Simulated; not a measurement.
## CdSbPS₂: settings compared

The input file (plane waves):

```yaml
crystal:
  lattice:
    - [0.0, 3.837384, 0.0]
    - [6.314942, -1.918692, 0.0]
    - [0.182693, 0.0, -9.429158]
  atoms:
    - { symbol: Sb, position: [0.28673, 0.57346, 0.31185] }
    - { symbol: Sb, position: [0.71327, 0.42654, 0.68815] }
    - { symbol: Cd, position: [0.0, 0.0, 0.0] }
    - { symbol: Cd, position: [0.0, 0.0, 0.5] }
    - { symbol: P, position: [0.36487, 0.72974, 0.92411] }
    - { symbol: P, position: [0.63513, 0.27026, 0.07589] }
    - { symbol: S, position: [0.35424, 0.70848, 0.54971] }
    - { symbol: S, position: [0.64576, 0.29152, 0.45029] }
    - { symbol: S, position: [0.91539, 0.83078, 0.25877] }
    - { symbol: S, position: [0.08461, 0.16922, 0.74123] }
  symmetry: { tolerance: 0.0003 }
kpoints:
  mp_grid: { grid: [5, 5, 2], shift: [0, 0, 0] }
magnetization:
  spin_polarized: false
scf:
  occupations: { method: gaussian, width: 0.0148 }
hamiltonian:
  pseudopotentials: { kind: paw }
  xc: pbe
basis:
  ecutwfc: 420
output:
  forces: true
  stress: true
  eigenvalues: true
```

Run with:

```bash
dft run input.yaml --threads 1 --pin off --max-ram 2560MiB --backend cpu --events-out ev --progress --plain --runs-dir out
```

Origin of the cell: a known structure type with other elements, at an estimated volume, so it need not be a known compound.

Output of this run (shortened):

```
Pseudopotentials: kind: paw
Pseudopotential: Sb, paw, valence charge 15, recommended cutoff 420 eV (normal), Sb.paw
Pseudopotential: Cd, paw, valence charge 20, recommended cutoff 420 eV (normal), Cd.paw
Pseudopotential: P, paw, valence charge 5, recommended cutoff 420 eV (normal), P.paw
Pseudopotential: S, paw, valence charge 6, recommended cutoff 420 eV (normal), S.paw
Functional definition: PBE
  exchange = pbe_x(kappa = kappa, mu = beta*pi^2/3)
  correlation = pbe_c(beta = beta)
Crystal: 10 atoms, lattice volume = 228.495 Å³
Basis set: ecut = 420 eV, 4465 PW (Γ), exchange–correlation on 54×90×128 points (8 copies of the dense FFT grid, shifted against one another)
Bands: 63, of which v1, the nominal top of the filled ones, is band 52 counted from 1 (51 counted from 0)
Symmetry: 4 space group operations
[… 10 lines left out …]
Initial density: superposition of atomic densities (neutral atoms: chi_scale 0, normalization atom), corrected by the library's trained network
Functional: x = pbe(κ = 0.804, μ = 0.219515), c = pbe(β = 0.066725)
SCF iter   1: F=—  HF=-34595.578608 eV  Δρ=4.31e-3  dr2=6.32e-2  defer=11
SCF iter   2: F=—  HF=-34595.568696 eV  Δρ=2.15e-3  dr2=1.60e-2  defer=67
SCF iter   3: F=—  HF=-34595.566471 eV  Δρ=6.65e-4  dr2=1.13e-3  defer=49
SCF iter   4: F=—  HF=-34595.566387 eV  Δρ=1.84e-4  dr2=1.20e-4  defer=49
SCF iter   5: F=—  HF=-34595.566401 eV  Δρ=6.54e-5  dr2=1.75e-5  defer=66
SCF iter   6: F=—  HF=-34595.566285 eV  Δρ=2.63e-5  dr2=2.84e-6  defer=66
SCF iter   7: F=—  HF=-34595.566285 eV  Δρ=6.47e-6  dr2=1.27e-7  defer=66
SCF iter   8: F=-34595.566285 eV  HF=-34595.566285 eV  Δρ=2.29e-6  dr2=1.60e-8
SCF 1 converged in 8 iterations: F = -34595.566285 eV  dr2 = 1.60e-8
SCF converged after 8 iterations
Free energy (F): -34595.566285 eV
Harris-Foulkes:  -34595.566285 eV  (|F-HF|=7.75e-9)
Internal energy: -34595.565036 eV  (E = F + TS)
E sigma→0 (E₀):  -34595.565660 eV
Entropy (-TS):   -0.001249 eV (-0.125 meV/atom)
Fermi energy:    8.217649 eV
--- Per-component energies (eV) ---
  E_band       = -1333.335981
  E_kinetic    = 1986.639321
  E_local      = -12786.224205  (includes V_loc(G=0)·N_el)
  E_nonlocal   = 973.727939
  E_hartree    = 5847.552273
  E_xc         = -1139.126013
  E_vxc        = -1103.508132  (∫ρ·V_xc dr)
  E_paw        = -20854.564490  (= ΣΔE_a)
  E_vpaw       = -2099.068605  (= ΣTr[D̂ρ^β])
  E_aug_tail   = 0.000036  (compensation charges beyond the density's cutoff)
  E_ewald      = -8623.569898
  E_smearing   = -0.001249  (= −TS)
  Σ components = -34595.566285   (vs F -34595.566285, Δ=0.00e0)
--- Forces (eV/Å), atoms counted from 1 ---
  atom   1  Sb    -1.167154     0.000000     1.129943
  atom   2  Sb     1.167154    -0.000000    -1.129943
  atom   3  Cd     0.000000     0.000000     0.000000
[… 2 lines left out …]
  atom   6  P      0.245787    -0.000000     0.097212
  atom   7  S      0.268273    -0.000000    -1.197770
  atom   8  S     -0.268273     0.000000     1.197770
  atom   9  S      0.359739    -0.000000     0.072740
  atom  10  S     -0.359739     0.000000    -0.072740
  max |Σ_I F_I| component: 1.11e-16 eV/Å
--- Stress (GPa, compression-positive) ---
        2.519054      -0.000000       0.547789
       -0.000000       2.769963      -0.000000
        0.547789      -0.000000       7.942854
  P = ⅓ Tr σ = 4.4106 GPa (44.106 kbar)
```

The same input was run again with these changes:

1. `kpoints.mp_grid.grid` [5, 5, 2] → [6, 6, 2]
2. `accuracy` default → low
3. `kpoints.mp_grid.shift` [0, 0, 0] → [0.5, 0.5, 0.5]; `basis.ecutwfc` 420 → "58.8 Ry"
4. `hamiltonian.hubbard` default → { sites: [{ species: S, l: f, u_eff: 30.0 }] }; `scf.max_iter` default → 80

```
 run            end  SCF iterations  P (GPa)  max force component (eV/Å)  moment (μB)  ΔE(σ→0) (meV/atom)
base      converged               8     4.41                       1.198            –                   0
   1      converged               8     4.50                       1.231            –               -0.27
   2      converged               8     4.41                       1.198            –                0.00
   3      converged               7     4.40                       1.204            –               -3.27
   4  input refused               0        –                           –            –                   –
```

Energies are compared only where functional, datasets, charge and starting cell are the same.

Caveats of the base run: no spin-orbit coupling, though heavy elements are present; the k mesh is coarse if the cell is a metal.

Run 3: the k mesh keeps only part of the crystal's symmetry.

Time of the base run: 15 s of wall time on 1 CPU thread(s) of a shared host, from the program's own first density.
